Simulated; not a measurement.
NiH2O2:
```xyz
10
Lattice="3.0738 0.0000 0.0000 -1.5369 2.6620 0.0000 0.0000 0.0000 8.4472" Properties=species:S:1:pos:R:3 pbc="T T T"
Ni     0.0000     0.0000     0.0000
H      0.0000     1.7747     2.2666
H      1.5369     0.8873     1.9570
O      0.0000     1.7747     3.2504
O      1.5369     0.8873     0.9732
Ni     0.0000     0.0000     4.2236
H      0.0000     1.7747     6.4902
H      1.5369     0.8873     6.1806
O      0.0000     1.7747     7.4740
O      1.5369     0.8873     5.1968
```
The run is spin-polarised; directions of the spins, atom by atom: ↑ 0 0 0 0 ↓ 0 0 0 0.

x, y and z are the axes in which the lattice vectors are written.

Task: Give the high-frequency dielectric tensor and the Born effective charge tensors of the independent atoms from DFPT, LDA in a plane-wave PAW code.

Result: 
ε∞:
```
6.61  0.00  0.00
0.00  6.61  0.00
0.00  0.00  5.31
```
Z* of atom 1 (Ni), rows: field, columns: displacement, in e:
```
1.90  0.00  0.00
0.00  1.90  0.00
0.00  0.00  1.38
```
Z* of atom 2 (H), rows: field, columns: displacement, in e:
```
0.40  0.00  0.00
0.00  0.40  0.00
0.00  0.00  0.73
```
Z* of atom 4 (O), rows: field, columns: displacement, in e:
```
-1.35   0.00   0.00
 0.00  -1.35   0.00
 0.00   0.00  -1.42
```

Static charges for comparison (Bader): Ni1 +1.15, H2 +0.58, O4 -1.16 e. Born charges measure polarisation by displacement and can exceed these by far.

Space group P-3m1. The first step of the workflow began from a Materials Project structure, measured or hypothetical; the Crystallography Open Database copy checked does not list it. Its standing as an ambient phase is unchecked. Symmetry was held in the LDA relaxation, as lowered by the spin order; its stability against distortions is not shown here. Spin order of the final state: antiferromagnetic, chosen from 5 collinear starts compared on coarse meshes (ties went to the first, and starts can fall back to one state), not a proven ground state. No Hubbard U is applied. A crystal of weakly bound layers computed without a dispersion correction: the cell and the soft elastic constants depend strongly on that.

Potentials: the later of the program's two PAW sets.
